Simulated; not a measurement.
A decomposition energy, worked out: Mg4Se

Theory: DFT PBE, scalar-relativistic, plane waves, PAW. All cells share a 420 eV cutoff and Γ-centred k meshes spaced at most about 0.3 Å⁻¹ (about 0.25 or finer for metals, 2π included). No spin polarisation.

Formation energies are uncorrected and refer to the elements' standard structures at the same level.

These are static total energies at zero pressure. The reference form of Se is held partly by dispersion forces, which this level lacks.

A trial structure of Mg4Se (reached from: GeF4 type (I-43m), changed on relaxing; relaxed: space group Im-3m (No. 229), a = 6.417 Å) has a formation energy of -0.012 eV/atom. At its composition the lowest mixture among the elements and 2 reference phases computed alike (others may be missing) consists of these:

```csv
phase,source,ΔE_f (eV/atom)
Mg (solid),element,-0.002
MgSe (P6_3mc),Materials Project,-1.261
```

The lowest database cell of Mg (-0.002) lies slightly below the reference, hence the non-zero entry.

Question: Write the balanced decomposition and find its energy per atom, per formula unit and per mole of formula units.

Answer: Balancing Mg and Se gives Mg4Se → 3 Mg + MgSe. The left side holds 5 atoms, and the products take 3/5 (Mg) and 2/5 (MgSe) of them. The mixture therefore lies at 3/5 × (-0.002) + 2/5 × (-1.261) = -0.506 eV/atom. The reaction energy is -0.506 − (-0.012) = -0.494 eV/atom. Times 5 atoms that is -2.470 eV per Mg4Se, and times 96.485 it is -238 kJ per mole of Mg4Se. Decomposition is downhill, so the trial structure is unstable against this mixture.
